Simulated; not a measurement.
Hf₂O:
Space group P6₃/mmc (No. 194); a = 3.166 Å, b = 3.166 Å, c = 10.915 Å, α = 90.00°, β = 90.00°, γ = 120.00°

```json
[
 {"atom": "Hf", "site": "4f", "symmetry": "3m.", "x": "0.3333", "y": "0.6667", "z": "0.1102"},
 {"atom": "O", "site": "2b", "symmetry": "-6m2", "x": "0.0000", "y": "0.0000", "z": "0.2500"}
]
```

Relaxed at zero pressure with plane-wave PAW PBE.

Question: The volume is lowered by 6 % and shape and atoms relax at that volume. What pressure results, and how do the axes share the change?

Answer: 11.7 GPa; a -2.2 %, b -2.2 %, c -1.8 %; the energy rises by 33 meV/atom.

Question: Give the new structure.

Answer: 
Space group P6₃/mmc (No. 194); a = 3.0977 Å, b = 3.0977 Å, c = 10.7197 Å, α = 90.00°, β = 90.00°, γ = 120.00°

| atom | site | symmetry | x | y | z |
|---|---|---|---|---|---|
| Hf | 4f | 3m. | 0.3333 | 0.6667 | 0.1104 |
| O | 2b | -6m2 | 0.0000 | 0.0000 | 0.2500 |

The phase is kept; no other phase was compared at this pressure.

Space group P6_3/mmc. The start of the workflow was typed in or built on a structure type; neither database checked (COD, Materials Project) lists it. Its standing as an ambient phase is unchecked. Symmetry was held in the PBE relaxation; its stability against distortions is not shown here. No spin polarisation was allowed. Spin–orbit coupling is left out wherever it is not named.

Potentials: the earlier of the program's two PAW sets.
